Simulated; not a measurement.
K₂PtC₂:
```
K2PtC2
1.0
    5.09782     0.00000     0.00000
   -2.54891     4.41484     0.00000
    0.00000     0.00000     5.19088
K Pt C
2 1 2
Direct
  0.33333   0.66667   0.77455
  0.66667   0.33333   0.22545
  0.00000   0.00000   0.50000
  0.00000   0.00000   0.87734
  0.00000   0.00000   0.12266
```

Relaxed with PBEsol. Special points in fractions of this cell's reciprocal vectors: Γ (0.000, 0.000, 0.000); M (0.500, 0.000, 0.000); K (0.333, 0.333, 0.000); A (0.000, 0.000, 0.500); L (0.500, 0.000, 0.500); H (0.333, 0.333, 0.500).

Q: List the band energies nearest the valence-band maximum at these points for DFT-PBEsol with PAW potentials.

A: In eV from the valence-band maximum; about four levels below and three above (degenerate sets whole), none deeper than 8.9 eV; points with the same levels are listed once.

| k | below | above |
|---|---|---|
| Γ | -2.62 -2.62 -2.43 -1.50 -1.50 | 3.71 4.13 5.22 5.22 |
| M | -2.56 -1.75 -1.44 -1.39 | 2.15 3.57 4.23 |
| K | -2.61 -2.61 -1.52 -1.49 -1.49 | 2.60 2.60 4.98 4.98 |
| A | -1.51 -1.51 0.00 0.00 | 2.04 2.04 3.38 |
| L | -1.47 -1.40 -0.06 -0.04 | 0.87 2.25 4.49 |
| H | -1.48 -1.48 -0.08 -0.08 | 1.44 1.44 4.63 4.63 |

Space group P-3m1. The workflow started from a Materials Project entry (that database holds measured and hypothetical structures alike); the Crystallography Open Database copy checked does not list it. Whether it is the stable phase at ambient conditions was not checked. The cell was relaxed with PBEsol under the symmetry of its start; whether a distortion lowers the energy is not shown. The run is not spin-polarised. Spin–orbit coupling is left out wherever it is not named.

Potentials: the later of the program's two PAW sets.
